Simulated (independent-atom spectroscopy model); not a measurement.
# Angle-resolved photoemission from 14 nm Nb on GaAs

Simulated: angle-resolved photoelectron peak ratio of a uniform film on a substrate, with effective attenuation lengths from TPP-2M inelastic mean free paths (nominal band gaps) corrected for elastic scattering by the single-scattering albedo, Dirac-Hartree-Slater cross sections, magic-angle geometry in the dipole approximation. Angles are from the surface normal. Film Nb (8.44 g/cm³) on GaAs (5.32 g/cm³), photon energy 9251.7 eV, peaks Nb 2p3/2 (film) and As 2s (substrate).

Attenuation lengths: 7.92 nm for the film peak in the film, 8.78 nm for the substrate peak in the film and 11.0 nm in the substrate.

The ratio is R = R∞·[1 − exp(−d/(L_f cos θ))]/exp(−d/(L_s cos θ)), with L_f and L_s the first two lengths and R∞ = 3.317 the ratio of the bulk signals, which holds the third.

| emission angle (°) | film/substrate ratio |
| --- | --- |
| 0 | 13.5 |
| 10 | 14.0 |
| 20 | 15.3 |
| 30 | 18.2 |
| 40 | 23.9 |
| 45 | 29.0 |
| 50 | 37.1 |
| 55 | 50.9 |
